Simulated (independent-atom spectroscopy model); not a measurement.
Monte Carlo simulation with 6000 electron tracks, free-atom Dirac elastic cross sections and the Joy-Luo stopping power; no straggling, secondaries or channelling. Densities come from database cells, mostly DFT-relaxed, and some compounds are hypothetical. Beam energy 15 keV, normal incidence.

Q: Order these materials by depth holding 99 % of tracks (nm), smallest first.
A. DyFeNi₄ (9.09 g/cm³)
B. La₁₁In₉Ni₄ (7.095 g/cm³)
C. CaGa₄ (5.322 g/cm³)
D. Rb₂CuSbBr₆ (4.199 g/cm³)
E. YbBPd₃ (12.227 g/cm³)
F. CaCrF₆ (2.942 g/cm³)

A: E (500), A (630), B (850), C (1100), D (1400), F (1800).

Time and hardware: 6 timed runs behind this (inputs of 5 to 24 atoms) took 0.67 to 3.7 s of wall time each (median 1.5 s), on one thread of Intel Xeon at 2.6 GHz (Ice Lake). The hosts were shared, so the times are rough.
